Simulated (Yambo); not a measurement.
Quantum ESPRESSO input (PBEsol, PseudoDojo standard norm-conserving files, scalar-relativistic) whose wavefunctions are converted with p2y:

```
&CONTROL
  calculation = 'nscf'
  pseudo_dir = './pseudo'
  outdir = './out'
/
&SYSTEM
  ibrav = 0
  nat = 11
  ntyp = 3
  ecutwfc = 84.0
  ecutrho = 336.0
  occupations = 'fixed'
  force_symmorphic = .true.
  nbnd = 251
/
&ELECTRONS
  conv_thr = 1.1000000000000001e-08
  diago_full_acc = .true.
  diago_thr_init = 1e-08
/
ATOMIC_SPECIES
H 1.0080 H.upf
Mg 24.3050 Mg.upf
Al 26.9815 Al.upf
CELL_PARAMETERS angstrom
  5.232729952000   0.000000000000   0.000000000000
 -2.616364976000   4.531677069000   0.000000000000
  0.000000000000   0.000000000000   6.042500000000
ATOMIC_POSITIONS crystal
H   0.832440000000   0.167560000000   0.189920000000
H   0.167560000000   0.832440000000   0.810080000000
H   0.832440000000   0.664880000000   0.189920000000
H   0.167560000000   0.335120000000   0.810080000000
H   0.335120000000   0.167560000000   0.189920000000
H   0.664880000000   0.832440000000   0.810080000000
H   0.333333333000   0.666666667000   0.440430000000
H   0.666666667000   0.333333333000   0.559570000000
Mg   0.000000000000   0.000000000000   0.000000000000
Al   0.333333333000   0.666666667000   0.705760000000
Al   0.666666667000   0.333333333000   0.294240000000
K_POINTS automatic
3 3 1 0 0 0
```

Yambo's initialisation report on symmetry, reciprocal space, the k grid and the gaps on this mesh:

```
  [02.02] Symmetries
  ==================

  Inversion symmetry    : yes
  Spatial inversion     : yes
  Inversion index       :   7
  K-space Time-reversal : no
  Magnetic symmetries   : no
  Group table correct   : yes
  Symmetries units      :  [cc]

  [02.03] Reciprocal space
  ========================

  nG shells         :   4253
  nG charge         :  100519
  nG WFs            :  14229
  nC WFs            :  12587
  G-vecs. in first 80 shells:  [ Number ]
     1    3    9   21   23   29   41   53   59
    71   73   85   97  109  121  145  157  159
   165  177  201  213  225  237  249  255  279
    291   303   315   339   341   353   365   377   401
    425   431   443   455   467   479   491   515   527
    539   563   565   577   589   613   625   637   661
    685   709   721   733   757   781   793   805   811
    823   835   859   865   889   913   925   927   939
    963   975   987  1011  1023  1035  1059  1071
  ...
  Shell energy in first 80 shells:  [ mHa ]
    0.00000      151.391      269.162      420.553      605.562      807.487      874.724      958.877      1076.65
    1228.04      1362.51      1413.05      1631.68      1682.21      1884.14      2035.53      2170.00      2422.25
    2422.46      2439.16      2489.70      2573.85      2691.41      3028.02      3229.74      3229.95      3246.65
    3381.34      3498.90      3499.11      3650.50      3784.76      3784.97      3835.51      4053.93      4104.67
    4306.38      4306.60      4457.99      4592.25      4592.46      4844.71      4861.41      4861.62      4912.16
    5114.08      5265.47      5450.06      5652.19      5652.41      5668.90      5669.11      5719.22      5719.64
    5803.80      5921.36      6207.22      6257.55      6257.97      6476.60      6526.71      6728.84      6729.06
    6880.45      7014.71      7014.92      7267.38      7283.87      7334.19      7334.62      7418.14      7418.77
    7536.33      7536.54      7687.30      7687.93      7872.52      7872.94      8074.65      8091.36
  ...

  [02.04] K-grid lattice
  ======================

  Compatible Grid is   : 2D
  Base K vectors       :  K_min[ 1 ]  K_min[ 2 ]  K_min[ 3 ]
  K_min[ 1 ] :  0.000000 -0.333333  0.000000 [rlu]
  K_min[ 2 ] : -0.333333  0.333333  0.000000 [rlu]
  Grid dimensions      :  3  3
  K lattice UC volume  :  0.028503 [a.u.]

  IBZ K-points                                      :  3
  BZ  K-points                                      :   9

  K/Q-points units:
  rlu = crystal or reduced units; cc = cartesian coordinates; iku = interal k-units

  K [1]          [rlu]:  0.000000  0.000000  0.000000
         WF components:  12519
  K [2]          [rlu]:  0.000000  0.333333  0.000000
         WF components:  12587
  K [3]          [rlu]:  0.333333  0.333333  0.000000
         WF components:  12516

  [02.05] Energies & Occupations
  ==============================

  [X] === General ===
  [X] Electronic Temperature                        :  0.000000  0.000000 [eV K]
  [X] Bosonic    Temperature                        :  0.000000  0.000000 [eV K]
  [X] Finite Temperature mode                       : no
  [X] El. density                                   :  0.16750E+24 [cm-3]
  [X] Fermi Level                                   : -1.739109 [eV]

  [X] === Gaps and Widths ===
  [X] Conduction Band Min                           :  4.581641 [eV]
  [X] Valence Band Max                              :  0.000000 [eV]
  [X] Filled Bands                                  :  12
  [X] Empty Bands                                   :   13  251
  [X] Direct Gap                                    :  4.581641 [eV]
  [X] Direct Gap localized at k                     :  1
  [X] Indirect Gap                                  :  4.581641 [eV]
  [X] Indirect Gap between kpts                     :  1  1
  [X] Last valence band width                       :  0.359404 [eV]
  [X] 1st conduction band width                     :  0.955105 [eV]
```
The gaps are PBEsol values on this mesh alone; only operations without fractional translations are kept.

Geometry of the Materials Project entry, not relaxed at this level.
